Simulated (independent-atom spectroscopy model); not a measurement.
# X-ray reflectivity of WS₂ / Si

Simulated: specular X-ray reflectivity by Parratt recursion with Névot-Croce roughness and Henke factors; no beam divergence or background; θ is the grazing angle of incidence, not 2θ. Photon energy 8047.8 eV; layers from the top.

| layer | density (g/cm³) | thickness (nm) | roughness of its top (nm) |
| --- | --- | --- | --- |
| WS₂ | 6.89 | 4.48 | 0.6 |
| Si | 2.33 | substrate | 0.4 |

```csv
θ (°),log₁₀ R
0.1,-0.02
0.15,-0.03
0.2,-0.06
0.25,-0.35
0.3,-0.58
0.35,-0.78
0.4,-0.95
0.45,-1.13
0.5,-1.30
0.55,-1.48
0.6,-1.67
0.65,-1.86
0.7,-2.07
0.75,-2.30
0.8,-2.55
0.85,-2.83
0.9,-3.17
0.95,-3.57
1,-4.09
1.05,-4.53
1.1,-4.34
1.15,-4.05
1.2,-3.88
1.25,-3.78
1.3,-3.73
1.35,-3.72
1.4,-3.75
1.45,-3.80
1.5,-3.87
1.55,-3.96
1.6,-4.08
1.65,-4.22
1.7,-4.39
1.75,-4.59
1.8,-4.83
1.85,-5.13
1.9,-5.52
1.95,-6.05
2,-6.55
2.05,-6.24
2.1,-5.88
2.15,-5.67
2.2,-5.55
2.25,-5.48
2.3,-5.46
2.35,-5.46
2.4,-5.50
2.45,-5.55
2.5,-5.63
2.55,-5.73
```

The reflectivity stays below one half from 0.25° on. Away from its ends the grid shows 2 minima deeper than 0.02 in log₁₀ R, and log₁₀ R is -5.7 at 2.55°.
